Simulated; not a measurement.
LiYSe$_{2}$:
```yaml
crystal:
  lattice:
    - [2.03106, 1.17263, 6.49219]
    - [-2.03106, 1.17263, 6.49219]
    - [0.00000, -2.34527, 6.49219]
  atoms:
    - { symbol: Li, position: [0.50000, 0.50000, 0.50000] }
    - { symbol: Y, position: [0.00000, 0.00000, 0.00000] }
    - { symbol: Se, position: [0.75060, 0.75060, 0.75060] }
    - { symbol: Se, position: [0.24940, 0.24940, 0.24940] }
```

Relaxed with r²SCAN.

Give charges and volumes of the independent atoms from Bader basins, plane-wave PAW r²SCAN.



```json
[
 {"atom": "Li1", "Bader charge (e)": "+0.91", "Bader volume (Å³)": "4.1"},
 {"atom": "Y2", "Bader charge (e)": "+1.96", "Bader volume (Å³)": "14.9"},
 {"atom": "Se3", "Bader charge (e)": "-1.44", "Bader volume (Å³)": "36.9"}
]
```

Space group R-3m. The first step of the workflow began from a Materials Project structure, measured or hypothetical; the Crystallography Open Database copy checked does not list it. With Li and Y taken as one species the cell has the higher symmetry Fm-3m, so it may be an ordered model of a mixed-site phase. Its standing as an ambient phase is unchecked. The cell was relaxed with r²SCAN under the symmetry of its start; its stability against distortions is not shown here. No spin polarisation was allowed.

Potentials: the later of the program's two PAW sets.
